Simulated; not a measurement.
Relaxed-ion elastic tensor of Mn (fcc (Cu type), Fm-3m) in GPa (Voigt order), LDA in a plane-wave PAW code; density 9.05 g/cm³, 10.08 Å³ per atom.

```
453  270  270  0.0  0.0  0.0
270  453  270  0.0  0.0  0.0
270  270  453  0.0  0.0  0.0
0.0  0.0  0.0  197  0.0  0.0
0.0  0.0  0.0  0.0  197  0.0
0.0  0.0  0.0  0.0  0.0  197
```

Task: Is the crystal mechanically stable?

Result: Yes: the smallest eigenvalue of C is 183 GPa.

Task: Work out the Voigt, Reuss and Hill averages.

Result: K_V = 331, K_R = 331, K_H = 331; G_V = 155, G_R = 135, G_H = 145 GPa.

Task: Give Young's modulus, Poisson's ratio, Pugh's ratio and the universal anisotropy index.

Result: E = 9KG/(3K + G) = 380 GPa; ν = 0.31; K/G = 2.28 (ductile by the Pugh limit of 1.75); A_U = 5G_V/G_R + K_V/K_R − 6 = 0.74.

Task: Estimate the sound speeds and the Debye temperature.

Result: v_l = √((K + 4G/3)/ρ) = 7610 m/s, v_t = √(G/ρ) = 4000 m/s, mean 4480 m/s; Θ = (h/k)(3n/4πV)^(1/3) v_m = 617 K.

Task: Give the Zener ratio and Young's modulus along [100], [110] and [111].

Result: A = 2C44/(C11 − C12) = 2.15; 1/E = S11 − 2(S11 − S12 − S44/2)Γ with Γ = 0, 1/4, 1/3 gives 252, 398, 493 GPa.

This is a known high-temperature phase of the composition, computed here at zero pressure and temperature. Symmetry was held in the LDA relaxation; its stability against distortions is not shown here. The workflow began spin-polarised and lost its moments. As this level gives no gap, shear constants depend on the k-mesh and smearing (Fermi–Dirac, 0.1 eV here). On the denser mesh and wider smearing of the elastic run this cell carries a stress of 0.4 GPa.

Potentials: the later of the program's two PAW sets.
